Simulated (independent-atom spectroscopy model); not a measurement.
**X-ray reflectivity of MoSe₂ / B₄C / Si**

Calculated: specular X-ray reflectivity by Parratt recursion with Névot-Croce roughness and Henke factors; no beam divergence or background; θ is the grazing angle of incidence, not 2θ. Photon energy 17479.3 eV; layers from the top.

```csv
layer,density (g/cm³),thickness (nm),roughness of its top (nm)
MoSe₂,6.41,2.05,0.31
B₄C,2.26,2.73,0.68
Si,2.33,substrate,0.53
```

(θ (°), log₁₀ R): (0.100, -0.05), (0.150, -1.23), (0.200, -1.62), (0.250, -1.89), (0.300, -2.11), (0.350, -2.32), (0.400, -2.53), (0.450, -2.75), (0.500, -2.97), (0.550, -3.20), (0.600, -3.43), (0.650, -3.66), (0.700, -3.88), (0.750, -4.09), (0.800, -4.29), (0.850, -4.47), (0.900, -4.64), (0.950, -4.79), (1.000, -4.92), (1.050, -5.03), (1.100, -5.13), (1.150, -5.22), (1.200, -5.32), (1.250, -5.42), (1.300, -5.53), (1.350, -5.65), (1.400, -5.77), (1.450, -5.89), (1.500, -6.02), (1.550, -6.13), (1.600, -6.25), (1.650, -6.37), (1.700, -6.49), (1.750, -6.61), (1.800, -6.73), (1.850, -6.86), (1.900, -6.98), (1.950, -7.10), (2.000, -7.22), (2.050, -7.35), (2.100, -7.47), (2.150, -7.59), (2.200, -7.72), (2.250, -7.85), (2.300, -7.98), (2.350, -8.11), (2.400, -8.24), (2.450, -8.37), (2.500, -8.51), (2.550, -8.64), (2.600, -8.78), (2.650, -8.92)

The reflectivity stays below one half from 0.15° on. Away from its ends the grid shows no minima deeper than 0.02 in log₁₀ R, and log₁₀ R is -8.9 at 2.65°.
